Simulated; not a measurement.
## Is this Sn3PbSe4 stable against decomposition?

Level of theory: DFT PBE, scalar-relativistic, plane waves, PAW. Settings: cutoff 420 eV, Γ-centred meshes spaced at most about 0.3 Å⁻¹ (2π included), Gaussian smearing. No spin polarisation.

Formation energies are uncorrected and refer to the elements' standard structures at the same level. The references include grey tin.

These are static total energies at zero pressure. Weakly bound directions are ill-defined at this level, which has no dispersion term (SnSe Pnma). Spin–orbit coupling, which can matter for Pb, is left out. The reference form of Se is held partly by dispersion forces, which this level lacks.

The competitors are the elements and 7 reference phases of this chemical system (from databases or known types: PbSe, Sn3Pb, Sn3Se, SnPb, SnPb3, SnSe, SnSe2), relaxed at the same level; other known phases may be missing.

The candidate was reached from: Sn and Pb ordered on rock salt sites.

```cif
data_structure
_symmetry_space_group_name_H-M 'P 1'
_symmetry_Int_Tables_number 1
_cell_length_a 4.3149
_cell_length_b 4.3149
_cell_length_c 12.2076
_cell_angle_alpha 90.000
_cell_angle_beta 90.000
_cell_angle_gamma 90.000
_cell_volume 227.29
loop_
_atom_site_label
_atom_site_type_symbol
_atom_site_fract_x
_atom_site_fract_y
_atom_site_fract_z
_atom_site_occupancy
Sn1 Sn 0.00000 0.00000 0.74865 1
Sn2 Sn 0.00000 0.00000 0.25135 1
Sn3 Sn 0.50000 0.50000 0.50000 1
Pb1 Pb 0.50000 0.50000 0.00000 1
Se1 Se 0.00000 0.00000 0.00000 1
Se2 Se 0.50000 0.50000 0.25386 1
Se3 Se 0.00000 0.00000 0.50000 1
Se4 Se 0.50000 0.50000 0.74614 1
```

Q: Into what would it decompose?

A: Its formation energy is -0.463 eV/atom. The lowest competing mixture at this composition is this:

```csv
phase,space group,source,share of atoms,ΔE_f (eV/atom)
PbSe,Fm-3m (No. 225),Materials Project,0.2500,-0.565
SnSe,Pnma (No. 62),COD,0.7500,-0.439
```

The mixture lies at -0.470 eV/atom, and the candidate lies 7 meV/atom above it (8 meV/atom from unrounded values). The candidate matches no cell in the subsets of the Crystallography Open Database and the Materials Project at hand. Checks: imaginary modes on a 2×2×1 q mesh (to 53i cm⁻¹). So it is a saddle point, neither stable nor metastable.
